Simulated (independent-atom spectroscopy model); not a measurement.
**X-ray reflectivity of MoS₂ / WS₂ / LiNbO₃ / CeO₂ / Si**

Model calculation of the specular X-ray reflectivity by Parratt recursion with Névot-Croce roughness and Henke factors; no beam divergence or background; θ is the grazing angle of incidence, not 2θ. Photon energy 10000 eV; layers from the top.

| layer | density (g/cm³) | thickness (nm) | roughness of its top (nm) |
| --- | --- | --- | --- |
| MoS₂ | 5.03 | 54.2 | 0.96 |
| WS₂ | 6.89 | 2.01 | 0.67 |
| LiNbO₃ | 4.29 | 21.2 | 0.33 |
| CeO₂ | 6.3 | 6.15 | 0.39 |
| Si | 2.33 | substrate | 0.14 |

| θ (°) | log₁₀ R |
| --- | --- |
| 0.06 | -0.01 |
| 0.07 | -0.01 |
| 0.08 | -0.01 |
| 0.09 | -0.01 |
| 0.1 | -0.01 |
| 0.11 | -0.02 |
| 0.12 | -0.02 |
| 0.13 | -0.02 |
| 0.14 | -0.02 |
| 0.15 | -0.02 |
| 0.16 | -0.03 |
| 0.17 | -0.03 |
| 0.18 | -0.03 |
| 0.19 | -0.04 |
| 0.2 | -0.04 |
| 0.21 | -0.05 |
| 0.22 | -0.06 |
| 0.23 | -0.07 |
| 0.24 | -0.10 |
| 0.25 | -0.18 |
| 0.26 | -0.60 |
| 0.27 | -0.51 |
| 0.28 | -1.21 |
| 0.29 | -0.72 |
| 0.3 | -1.46 |
| 0.31 | -1.01 |
| 0.32 | -1.40 |
| 0.33 | -1.46 |
| 0.34 | -1.02 |
| 0.35 | -1.57 |
| 0.36 | -1.92 |
| 0.37 | -1.18 |
| 0.38 | -1.41 |
| 0.39 | -3.31 |
| 0.4 | -1.72 |
| 0.41 | -1.66 |
| 0.42 | -2.55 |
| 0.43 | -2.01 |
| 0.44 | -1.69 |
| 0.45 | -2.13 |
| 0.46 | -3.16 |
| 0.47 | -1.88 |
| 0.48 | -1.78 |
| 0.49 | -2.27 |
| 0.5 | -3.98 |
| 0.51 | -2.36 |
| 0.52 | -2.31 |
| 0.53 | -2.80 |
| 0.54 | -2.70 |
| 0.55 | -2.47 |
| 0.56 | -2.85 |
| 0.57 | -4.02 |
| 0.58 | -2.62 |
| 0.59 | -2.41 |
| 0.6 | -2.68 |
| 0.61 | -3.67 |
| 0.62 | -3.41 |
| 0.63 | -3.10 |
| 0.64 | -3.21 |
| 0.65 | -3.01 |

The reflectivity stays below one half from 0.26° on. Away from its ends the grid shows 13 minima deeper than 0.02 in log₁₀ R, and log₁₀ R is -3.0 at 0.65°.
